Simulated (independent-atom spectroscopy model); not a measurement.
Peak areas are calculated for a homogeneous solid (computed cross sections, dipole angular factors, TPP-2M paths, tabulated binding energies of the elements, no chemical shifts). The TPP-2M gap parameter is set to 0, which shortens the paths if the solid is an insulator. At this photon energy non-dipole terms are ignored and TPP-2M is extrapolated. Listed are full shells bound by more than 14 eV, with kinetic energy above 150 eV and area above 1 % of the strongest (a doublet is listed only if both partners pass the cuts on binding and kinetic energy, and then whole if its stronger partner passes 1 %); Auger lines and the 2s levels of N, O and F are left out, and shallow levels are bands in real solids. Conditions: photon energy 2984.3 eV, 54.7° between source and analyser; density 9.54 g/cm³.

Q: Which composition gives this spectrum?

| binding energy (eV) | relative intensity |
| --- | --- |
| 18.1 | 6.8 |
| 20.7 | 5.0 |
| 83.3 | 7.2 |
| 106.4 | 3.4 |
| 136.9 | 22.5 |
| 141.7 | 17.9 |
| 147.0 | 3.1 |
| 412.2 | 51.6 |
| 434.3 | 36.8 |
| 532.0 | 12.4 |
| 643.5 | 31.6 |
| 761.9 | 13.3 |
| 891.8 | 10.2 |
| 2484.0 | 100.0 |
| 2586.0 | 61.2 |

In this model the signal per atom, relative to the largest, is 1.00 for the peak at 2484.0, 0.0621 for the peak at 532.0.

A. PbO₂
B. PbO
C. Pb₂O
D. Pb₂O₃

A: A. Assignments: 18.1 Pb 5d5/2, 20.7 Pb 5d3/2, 83.3 Pb 5p3/2, 106.4 Pb 5p1/2, 136.9 Pb 4f7/2, 141.7 Pb 4f5/2, 147.0 Pb 5s, 412.2 Pb 4d5/2, 434.3 Pb 4d3/2, 532.0 O 1s, 643.5 Pb 4p3/2, 761.9 Pb 4p1/2, 891.8 Pb 4s, 2484.0 Pb 3d5/2, 2586.0 Pb 3d3/2. Intensity over signal per atom gives Pb 100.0/1.00 ≈ 100, O 12.4/0.0621 ≈ 200, in the ratio 1 : 2.
